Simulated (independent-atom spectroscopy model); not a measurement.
**X-ray reflectivity of LiNbO₃ / SrTiO₃**

Simulated: specular X-ray reflectivity by Parratt recursion with Névot-Croce roughness and Henke factors; no beam divergence or background; θ is the grazing angle of incidence, not 2θ. Photon energy 17479.3 eV; layers from the top.

| layer | density (g/cm³) | thickness (nm) | roughness of its top (nm) |
| --- | --- | --- | --- |
| LiNbO₃ | 4 | 4.91 | 0.96 |
| SrTiO₃ | 5.12 | substrate | 0.49 |

```
θ (°)  log₁₀ R
  0.1    -0.02
 0.15    -0.62
  0.2    -2.08
 0.25    -2.98
  0.3    -3.16
 0.35    -3.24
  0.4    -3.42
 0.45    -3.72
  0.5    -4.13
 0.55    -4.70
  0.6    -5.61
 0.65    -6.93
  0.7    -5.90
 0.75    -5.73
  0.8    -5.80
 0.85    -6.01
  0.9    -6.29
 0.95    -6.61
    1    -6.89
 1.05    -7.09
  1.1    -7.23
 1.15    -7.38
  1.2    -7.56
 1.25    -7.75
  1.3    -7.95
 1.35    -8.16
  1.4    -8.37
 1.45    -8.57
  1.5    -8.77
 1.55    -8.98
```

The reflectivity stays below one half from 0.15° on. Away from its ends the grid shows 1 minimum deeper than 0.02 in log₁₀ R, and log₁₀ R is -9.0 at 1.55°.
